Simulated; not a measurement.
With DFT-r²SCAN with PAW potentials, GaNi$_{3}$ in the Cu3Au type structure (Pm-3m) relaxes to a = 3.539 Å. Ga has 12 nearest neighbours from 2.50 Å (cuboctahedral); Ni has 12 nearest neighbours from 2.50 Å (cuboctahedral). Against the elements it lies at -0.28 eV/atom, with no fitted shifts.

Electronic character: metallic (no gap). The magnetic state found is ferromagnetic. The net moment is 0.24 μB per atom.

The first step of the workflow began from a Materials Project structure, measured or hypothetical; the Crystallography Open Database copy checked does not list it. Its standing as an ambient phase is unchecked. The cell was relaxed with r²SCAN under the symmetry of its start; whether a distortion lowers the energy is not shown. Magnetic state: ferromagnetic, the only order run, not a proven ground state. Other orbital occupations within this spin state were not tried. For itinerant 3d metals, meta-GGAs of the SCAN family and hybrids are commonly reported to give too large moments. The references are the lowest solids computed at this level, not always the standard phases. Scalar-relativistic: spin–orbit coupling is off unless named, which matters more the heavier the elements.

Potentials: the later of the program's two PAW sets.
